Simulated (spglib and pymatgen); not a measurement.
Space group Fm-3m (No. 225); a = 5.952 Å, b = 5.952 Å, c = 5.952 Å, α = 90.00°, β = 90.00°, γ = 90.00°

| atom | site | symmetry | x | y | z |
|---|---|---|---|---|---|
| Li | 8c | -43m | 0.2500 | 0.2500 | 0.2500 |
| Se | 4a | m-3m | 0.0000 | 0.0000 | 0.0000 |

**Question.** Describe the stacking of atomic layers parallel to (211) and the surface mesh of an ideal cut.

**Answer.** Surface mesh 4.209 Å × 10.309 Å, angle 90.0°, area 43.39 Å². The stacking repeats (up to a lateral shift) every 1.215 Å. Layers (atoms within 0.1 Å grouped), per mesh:

```csv
layer,height (Å),atoms,formal charge,gap to next (Å)
1,0.00,Li2 Se,0,1.21
```

With formal charges Li +1, Se -2: every layer is neutral, Tasker type I (non-polar).

Structure: Materials Project mp-2286, relaxed with DFT. Worked out with spglib and pymatgen to 0.01 Å.
